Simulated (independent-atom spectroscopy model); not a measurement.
# Angle-resolved photoemission from 4 nm Ni on SiC

Model calculation of the angle-resolved photoelectron peak ratio of a uniform film on a substrate, with effective attenuation lengths from TPP-2M inelastic mean free paths (nominal band gaps) corrected for elastic scattering by the single-scattering albedo, Dirac-Hartree-Slater cross sections, magic-angle geometry in the dipole approximation. Angles are from the surface normal. Film Ni (8.48 g/cm³) on SiC (3.21 g/cm³), photon energy 1486.7 eV, peaks Ni 2p3/2 (film) and C 1s (substrate).

Attenuation lengths: 0.839 nm for the film peak in the film, 1.44 nm for the substrate peak in the film and 2.32 nm in the substrate.

The ratio is R = R∞·[1 − exp(−d/(L_f cos θ))]/exp(−d/(L_s cos θ)), with L_f and L_s the first two lengths and R∞ = 9.334 the ratio of the bulk signals, which holds the third.

| emission angle (°) | film/substrate ratio |
| --- | --- |
| 0 | 147 |
| 10 | 154 |
| 20 | 177 |
| 30 | 227 |
